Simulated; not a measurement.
MgSe:
```
MgSe
1.0
    0.00000     2.75420     2.75420
    2.75420     0.00000     2.75420
    2.75420     2.75420     0.00000
Se Mg
1 1
Cartesian
  0.00000   0.00000   0.00000
  2.75420   2.75420   2.75420
```

Relaxed with PBE. Special points in fractions of this cell's reciprocal vectors: Γ (0.000, 0.000, 0.000); X (0.500, 0.000, 0.500); U (0.625, 0.250, 0.625); K (0.375, 0.375, 0.750); L (0.500, 0.500, 0.500); W (0.500, 0.250, 0.750).

Q: List the band energies nearest the valence-band maximum at these points for PBE (plane waves, PAW).

A: In eV from the valence-band maximum; about four levels below and three above (degenerate sets whole), none deeper than 8.9 eV; points with the same levels are listed once.

| k | below | above |
|---|---|---|
| Γ | 0.00 0.00 0.00 | 2.40 7.43 7.43 7.43 |
| X | -4.09 -1.71 -1.71 | 1.77 4.06 11.45 |
| U | -3.61 -3.21 -1.37 | 3.02 6.25 8.82 |
| L | -4.77 -0.55 -0.55 | 3.80 6.08 6.08 |
| W | -3.17 -3.17 -2.45 | 4.43 6.89 7.53 7.53 |

Space group Fm-3m (rock salt). Symmetry was held in the PBE relaxation. Scalar-relativistic: spin–orbit coupling is off unless named, which matters more the heavier the elements.

Potentials: the later of the program's two PAW sets.
